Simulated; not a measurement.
How far is this CoGe2 from the hull?

Level of theory: DFT PBE, scalar-relativistic, plane waves, PAW. All cells share a 420 eV cutoff and Γ-centred k meshes spaced at most about 0.3 Å⁻¹ (about 0.25 or finer for metals, 2π included). No spin polarisation.

Formation energies are uncorrected and refer to the elements' standard structures at the same level.

All energies are static (0 K, no zero-point motion).

The competitors are the elements and 5 reference phases of this chemical system (from databases or known types: Co2Ge, Co3Ge2, Co4Ge, CoGe, CoGe2), relaxed at the same level; other known phases may be missing.

The candidate was reached from: Ta2Se type (P4/nmm).

```cif
data_structure
_symmetry_space_group_name_H-M 'P 1'
_symmetry_Int_Tables_number 1
_cell_length_a 3.3952
_cell_length_b 3.3952
_cell_length_c 7.7723
_cell_angle_alpha 90.000
_cell_angle_beta 90.000
_cell_angle_gamma 90.000
_cell_volume 89.60
loop_
_atom_site_label
_atom_site_type_symbol
_atom_site_fract_x
_atom_site_fract_y
_atom_site_fract_z
_atom_site_occupancy
Co1 Co 0.00000 0.50000 0.62108 1
Co2 Co 0.50000 0.00000 0.37892 1
Ge1 Ge 0.50000 0.00000 0.68328 1
Ge2 Ge 0.00000 0.50000 0.31672 1
Ge3 Ge 0.00000 0.50000 0.92860 1
Ge4 Ge 0.50000 0.00000 0.07140 1
```

Problem. Is it stable, and against what?

Solution. Not the lowest form: another structure of the same formula lies lower. Its formation energy is 0.088 eV/atom. The lowest competing phase at this composition is this:

| phase | space group | source | share of atoms | ΔE_f (eV/atom) |
| --- | --- | --- | --- | --- |
| CoGe2 | Cmce (No. 64) | Materials Project | 1.0000 | -0.146 |

The candidate lies 0.23 eV/atom above this phase. The candidate matches no cell in the subsets of the Crystallography Open Database and the Materials Project at hand. A phase this far over the hull is unlikely to be made.
